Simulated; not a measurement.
Here is the system:

FeCo:
```cif
data_CoFe
_chemical_formula_sum 'Fe1 Co1'
_space_group_name_H-M_alt 'P 1'
_space_group_IT_number 1
_cell_length_a 2.80048
_cell_length_b 2.80048
_cell_length_c 2.80048
_cell_angle_alpha 90.000
_cell_angle_beta 90.000
_cell_angle_gamma 90.000
loop_
_space_group_symop_operation_xyz
  'x, y, z'
loop_
_atom_site_label
_atom_site_type_symbol
_atom_site_fract_x
_atom_site_fract_y
_atom_site_fract_z
_atom_site_occupancy
Fe1 Fe 0.00000 0.00000 0.00000 1
Co1 Co 0.50000 0.50000 0.50000 1
```
The run is spin-polarised.

This is the PBEsol-relaxed structure.

Question: All from the unnamed program at the PBEsol level (PAW), unless another level is named. Give the magnetic order.

Answer: ferromagnetic.

Question: Give the Bader charges.

Answer: Fe +0.19, Co -0.19 e.

Space group Pm-3m (CsCl type). The PBEsol relaxation kept the symmetry of its start. Magnetic state: ferromagnetic, chosen from 5 collinear starts compared on coarse meshes (ties went to the first, and starts can fall back to one state), not a proven ground state. Textbook magnetic order: ferromagnetic.

Potentials: the later of the program's two PAW sets.
